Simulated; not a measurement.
NiSe:
```yaml
crystal:
  lattice:
    - [4.97259, 2.87092, 1.10592]
    - [-4.97259, 2.87092, 1.10592]
    - [0.00000, -5.74185, 1.10592]
  atoms:
    - { symbol: Ni, position: [0.73748, 0.99272, 0.99272] }
    - { symbol: Ni, position: [0.99272, 0.73748, 0.99272] }
    - { symbol: Ni, position: [0.99272, 0.99272, 0.73748] }
    - { symbol: Se, position: [0.61420, 0.27545, 0.27545] }
    - { symbol: Se, position: [0.27545, 0.61420, 0.27545] }
    - { symbol: Se, position: [0.27545, 0.27545, 0.61420] }
```

Relaxed with r²SCAN. Special points in fractions of this cell's reciprocal vectors: Γ (0.000, 0.000, 0.000); L (0.500, 0.000, 0.000); T (0.500, -0.500, 0.500); P0 (0.191, -0.809, 0.191); P2 (0.191, 0.191, 0.191); F (0.500, -0.500, 0.000).

**Question.** List the band energies nearest the Fermi level at these points for plane-wave PAW r²SCAN.

**Answer.** In eV from the Fermi level; about four levels below and three above (degenerate sets whole), none deeper than 8.9 eV; points with the same levels are listed once.

| k | below | above |
|---|---|---|
| Γ | -1.61 -1.61 -0.93 -0.31 | 0.87 0.87 1.07 1.07 |
| L | -1.56 -1.51 -1.08 -1.00 | 0.41 0.67 0.97 |
| T | -1.73 -1.73 -1.44 -0.81 -0.81 | 0.35 0.35 1.63 |
| P0 | -1.58 -1.27 -0.73 -0.73 | 0.30 0.30 0.70 |
| F | -1.63 -1.11 -0.99 -0.11 | 0.82 1.21 1.59 |

Space group R3m. The first step of the workflow began from a Materials Project structure, measured or hypothetical; the Crystallography Open Database copy checked does not list it. COD files the formula under space group No. 194, so this cell is another polymorph or a model. Its standing as an ambient phase is unchecked. Symmetry was held in the r²SCAN relaxation; its stability against distortions is not shown here. No spin polarisation was allowed. Spin–orbit coupling is left out wherever it is not named.

Potentials: the later of the program's two PAW sets.
